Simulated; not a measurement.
# RuS₂: a ladder of calculations

Cell of run 1: a structure deposited in the COD, atoms as given.

Space group Pa-3 (No. 205); a = 5.5700 Å.

```csv
site,Wyckoff,site symmetry,x,y,z
Ru,4a,.-3.,0.0000,0.0000,0.0000
S,8c,.3.,0.6250,0.6250,0.6250
```

One atom of each set is listed.

Relaxed positions (PBE, cell held):

Ru (0.0000, 0.0000, 0.0000)
S (0.6132, 0.6132, 0.6132)

All runs are DFT with the program (plane waves and PAW, scalar-relativistic unless spin–orbit coupling is named, Γ-centred meshes, Fermi–Dirac smearing where given) in this cell. Start moments of run 1 as typed (μB): 2 on each Ru, none on the rest.

Run 1: PBE, parallel start moments, atoms as given; 420 eV, 6×6×6 k-points, smearing 0.05 eV.
Run 2: PBE, parallel start moments, atoms relaxed; 420 eV, 6×6×6 k-points, smearing 0.05 eV.
Run 3: r2SCAN, parallel start moments, at the relaxed atoms; 500 eV, 6×6×6 k-points, smearing 0.05 eV.

```json
{"run": "1", "Ru V_zz (η)": "-6.36 (0.00)", "S V_zz (η)": "11.77 (0.00)"}
```

The results of the other runs, out of order. V_zz in 10²¹ V/m².

```tsv
result	Ru V_zz (η)	S V_zz (η)
A	-4.61 (0.00)	15.55 (0.00)
B	-4.80 (0.00)	14.50 (0.00)
```

(1) Which result belongs to which run?

Answers

(1) A is run 3, B is run 2. Taken one at a time, the positions of the atoms (as given or relaxed) move the tensors on these sites by up to 2.73 (largest principal value of the change, on S), the functional (r2SCAN with its higher cutoff) by 1.05 (S).

Without spin–orbit coupling (the program notes it for Ru) the gradients can shift by some per cent, and by up to a factor of two, as the program warns. With these PAW files V_zz is typically within 2 to 3 % of all-electron values, but misses above 10 % occur on Ru. Semilocal functionals make gaps too small and can close them, so the real compound need not be a metal. In run 3 the program didn't check the stability of the electronic state in full, so a lower one may lie near. In run 1 there is no gap above 0.1 eV, so the gradients can move by 10 % or more with the k-mesh. In runs 1, 2, 3 the start moments die out. In run 1 the atoms aren't at the calculated equilibrium (largest force 1.2 eV/Å). The cell isn't the equilibrium one in runs 1, 2, 3 (calculated pressure 10, 8, 7 GPa), and the entry's cell may itself be off.

Cost: 3 timed runs behind this (inputs of 12 atoms) took 70 s to 4 min of wall time each, on one thread of Arm Neoverse V2. Launch command: `dft run input.yaml --threads 1 --pin off --max-ram 3072MiB --backend cpu --events-out ev --progress --plain --runs-dir out`. The hosts were shared with other jobs. The program was a development build.
